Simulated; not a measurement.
In r²SCAN+D4 in a plane-wave PAW code, N in the tetragonal phase (P4_2/mnm; N on 4f) relaxes to a = 4.059 Å, c = 5.235 Å.

The Kohn–Sham gap is 7.67 eV (indirect). The valence maximum lies at A and the conduction minimum at Γ. HSE06 on the same cell gives 9.30 eV. Electrons at the band edge weigh 1.1, 1.1, 2.5 mₑ (principal values).

An equation-of-state fit gives a bulk modulus of 2.4 GPa. The relaxed-ion elastic constants in GPa are C11 = 3.3, C12 = 2.1, C13 = 1.7, C33 = 4.2, C44 = -0.1, C66 = 1.3. Perturbation theory gives ε∞ = 1.66 (xx = yy), 1.52 (zz). The phonon dispersion is unstable, down to 20i cm⁻¹. The highest mode at Γ lies at 2414 cm⁻¹.

The workflow started from a Materials Project entry (that database holds measured and hypothetical structures alike); the Crystallography Open Database copy checked does not list it. It is not the usual solid phase (space group No. 205). The cell was relaxed with r²SCAN+D4 under the symmetry of its start; phonons on a q-mesh show weakly imaginary modes. The substance is a gas or liquid at ambient conditions.

Potentials: the later of the program's two PAW sets.
